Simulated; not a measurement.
## CmAs, relaxed from a wurtzite start to space group P6_3/mmc (read at 0.02 Å)

Method: PBE, scalar-relativistic; collinear spin; PAW, 420 eV, Γ-centred 8×8×6 mesh, 0.05 eV Gaussian smearing. The datasets are the program's generated set soft_2.

```xyz
4
Lattice="5.0261 0.0000 0.0000 -2.5130 4.3527 0.0000 0.0000 0.0000 5.8823" Properties=species:S:1:pos:R:3 pbc="T T T"
Cm    2.5130    1.4509    0.3682
Cm    0.0000    2.9018    3.3094
As    2.5130    1.4509    3.3094
As    0.0000    2.9018    0.3682
```

This is a trial structure; measured cells of the compound in the Crystallography Open Database are in space group Fm-3m (rock salt).

Magnetic state: ferromagnetic, site spin moments Cm 6.71; As -0.07 μB.

Cell and atoms are those of this level's equilibrium.

Path: Γ–M–K–Γ–A–L–H–A | L–M | H–K, with Γ = (0.000, 0.000, 0.000), M = (0.500, 0.000, 0.000), K = (0.333, 0.333, 0.000), A = (0.000, 0.000, 0.500), L = (0.500, 0.000, 0.500), H = (0.333, 0.333, 0.500) in reciprocal vectors of the calculation's cell.

**Question.** Is it a metal or an insulator, and if it has a gap, where are the band edges on this path?

**Answer.** A metal: bands cross the Fermi level.

Levels between -4 and 4 eV from the Fermi level at the path's named points:
```tsv
point	spin	below E_F (eV)	above E_F (eV)
Γ	up	-3.30 -3.21 -3.21 -3.03 -3.03 -3.03 -3.00 -3.00 -3.00 -2.99 -2.99 -2.97 -2.97 -2.94 -2.06 -2.06 -1.80 -1.69 -1.69	0.95 0.95 1.05 1.27 2.56 2.76 3.47 3.47
Γ	down	-1.90 -1.90 -1.83 -1.83 -1.49 -0.71	0.49 0.68 0.68 0.83 0.83 0.89 0.90 0.92 0.94 0.95 0.95 1.19 1.19 2.10 2.13 2.13 2.47 3.50 3.53
M	up	-3.50 -3.45 -3.25 -3.24 -3.12 -3.12 -3.02 -3.00 -2.98 -2.98 -2.97 -2.96 -2.94 -2.93 -2.56 -1.69 -1.43 -1.33 -1.23 -0.21	0.30 1.10 2.41 2.55 2.55 3.50 3.88
M	down	-2.83 -2.21 -1.40 -1.37 -1.28 -1.01	0.69 0.70 0.73 0.86 0.89 0.90 0.90 0.91 0.93 0.96 0.99 1.16 1.24 1.33 1.69 2.04 3.35 3.46 3.58
K	up	-3.56 -3.56 -3.19 -3.19 -3.17 -3.04 -3.03 -3.03 -2.99 -2.97 -2.97 -2.94 -2.94 -2.91 -1.99 -1.91 -1.91 -1.20 -1.20 -0.32	0.09 0.51 2.39 3.15 3.15 3.72 3.72
K	down	-2.48 -2.48 -1.74 -1.32 -1.32 -0.79	0.44 0.78 0.80 0.80 0.89 0.89 0.89 0.94 0.94 1.03 1.11 1.11 1.20 1.20 1.25 1.78 3.32
A	up	-3.43 -3.43 -3.06 -3.06 -3.06 -3.06 -2.99 -2.99 -2.98 -2.98 -2.93 -2.93 -2.93 -2.93 -2.39 -2.39 -2.31 -2.31 -2.31 -2.31	2.28 2.28 3.12 3.12 3.12 3.12
A	down	-2.72 -2.72 -2.02 -2.02 -2.02 -2.02	0.72 0.72 0.72 0.72 0.80 0.80 0.92 0.92 1.01 1.01 1.01 1.01 1.02 1.02 3.04 3.04
L	up	-3.14 -3.14 -3.13 -3.13 -3.00 -3.00 -2.97 -2.97 -2.95 -2.95 -2.92 -2.92 -2.87 -2.87 -1.72 -1.72 -1.44 -1.44	1.57 1.57 2.62 2.62 3.66 3.66
L	down	-3.58 -3.58 -1.74 -1.74 -1.40 -1.40	0.74 0.74 0.77 0.77 0.84 0.84 0.88 0.88 0.97 0.97 1.07 1.07 1.07 1.07 2.47 2.47 3.75 3.75
H	up	-3.18 -3.18 -3.05 -3.05 -3.03 -3.03 -2.96 -2.96 -2.96 -2.96 -2.91 -2.91 -2.79 -2.79 -1.78 -1.78 -1.48 -1.48	1.18 1.18 3.30 3.30 3.60 3.60
H	down	-3.61 -3.61 -1.64 -1.64 -1.54 -1.54	0.77 0.77 0.78 0.78 0.83 0.83 0.85 0.85 0.98 0.98 1.03 1.03 1.13 1.13 2.07 2.07
```

Formal charges Cm³⁺, As³⁻ leave Cm³⁺ with an open 5f⁷ shell. The run still finds no gap: within 0.1 eV of the Fermi level the projected states are 54 % Cm 6d, 39 % As 4p.

Run time: 78 s on 2 threads of Arm Neoverse V1 (shared host), peak memory 1.2 GiB.

Without a U the 5f levels of Cm lie too near the Fermi level, so their share of the states there, and what hangs on it, is overstated. Spin–orbit coupling, which matters for such heavy elements, is left out. The run wasn't fully tested for a lower electronic state. Site moments are of spin, integrated over atomic spheres.
